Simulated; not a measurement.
Simulated powder pattern, Cu Kα, λ = 1.54184 Å (kinematic, ideal powder, no thermal factors, no anomalous dispersion; the 30 strongest lines at most, above 1 %, up to 2θ = 90°):

| 2θ (°) | d (Å) | I/Imax (%) |
|---|---|---|
| 12.53 | 7.065 | 43 |
| 25.21 | 3.533 | 9.3 |
| 29.91 | 2.988 | 34 |
| 32.53 | 2.752 | 21 |
| 34.99 | 2.564 | 10 |
| 38.22 | 2.355 | 14 |
| 39.50 | 2.282 | 99 |
| 42.80 | 2.113 | 100 |
| 43.62 | 2.075 | 95 |
| 46.68 | 1.946 | 48 |
| 49.26 | 1.850 | 10 |
| 51.76 | 1.766 | 14 |
| 53.78 | 1.704 | 11 |
| 54.47 | 1.684 | 6.7 |
| 60.58 | 1.528 | 22 |
| 60.93 | 1.521 | 10 |
| 62.12 | 1.494 | 20 |
| 66.13 | 1.413 | 5.0 |
| 70.46 | 1.336 | 4.9 |
| 70.47 | 1.336 | 3.2 |
| 73.93 | 1.282 | 3.0 |
| 74.24 | 1.277 | 4.2 |
| 74.76 | 1.270 | 27 |
| 75.08 | 1.265 | 30 |
| 75.33 | 1.262 | 2.8 |
| 78.95 | 1.213 | 29 |
| 81.74 | 1.178 | 4.5 |
| 83.68 | 1.156 | 6.2 |
| 85.03 | 1.141 | 6.0 |
| 87.21 | 1.118 | 2.9 |

The pattern belongs to a structure relaxed with PBEsol in a plane-wave PAW code.

Which of these materials gives this?
A) ScSi, Cmcm (Sc on 4c, Si on 4c)
B) AlVB, Cmcm (Al on 4c, B on 4c, V on 4c)
C) V3Si, Fm-3m (Si on 4a, V on 4b, V on 8c)
D) BP, P6_422 (B on 3c, P on 3d)

B, AlVB, Cmcm (Al on 4c, B on 4c, V on 4c)

Give the lattice parameters.

a = 3.057 Å, b = 14.131 Å, c = 2.988 Å.

The start of the workflow was typed in or built on a structure type; neither database checked (COD, Materials Project) lists it. Its standing as an ambient phase is unchecked. The PBEsol relaxation kept the symmetry of its start; its stability against distortions is not shown here. The workflow began spin-polarised and lost its moments.

Potentials: the earlier of the program's two PAW sets. The files were generated under PBE; for other functionals the program regenerates the frozen cores, and for LDA and PBEsol the local potential too.
